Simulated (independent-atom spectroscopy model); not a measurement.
Simulated microprobe data: single-scattering Monte Carlo (8000 tracks, Dirac elastic cross sections, Joy-Luo stopping), k-ratios against notional pure-element standards, absorption on the way out, no fluorescence or Coster-Kronig feeding. H to Be give no line.

Question: At 20 keV and take-off angle 40° a compound of density 4.95 g/cm³ gives the k-ratios Co Kα 0.474, Si Kα 0.338. It holds only these elements. What is its simplest formula?

Answer: The composition follows by iterating the matrix correction: CoSi₂, with mass fractions Co 51.2 %, Si 48.8 %. The matrix corrections, mass fraction over k-ratio, are Co 1.08, Si 1.44; the escaping fractions of the generated X-rays are Co 0.97, Si 0.56.

Run: 0.96 s of CPU time on 1 thread of Intel(R) Xeon(R) Processor @ 2.60GHz (shared host), peak memory 0.87 GiB. The time includes the standards where they had not yet been cached.
